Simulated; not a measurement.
A starting guess for Ti:

```
CELL_PARAMETERS angstrom
      2.95000     0.00000     0.00000
     -1.47500     2.55477     0.00000
      0.00000     0.00000     4.68460
ATOMIC_POSITIONS crystal
  Ti 0.33333 0.66667 0.75000
  Ti 0.66667 0.33333 0.25000
```

### Question
What pressure does the unnamed program at the LDA level (PAW) find here?

### Answer
-9.9 GPa.

### Question
Cell and atoms are relaxed under the start's symmetry. What changes?

### Answer
The volume shrinks by 8.8 % and the energy changes by -51 meV/atom; space group P6_3/mmc. Structure at the end of this relaxation, on a 13×13×7 k-mesh:
```
CELL_PARAMETERS angstrom
      2.86001     0.00000     0.00000
     -1.43000     2.47684     0.00000
      0.00000     0.00000     4.54781
ATOMIC_POSITIONS crystal
  Ti 0.33333 0.66667 0.75000
  Ti 0.66667 0.33333 0.25000
```

Symmetry was held in the LDA relaxation. No spin polarisation was allowed.

Potentials: the later of the program's two PAW sets.
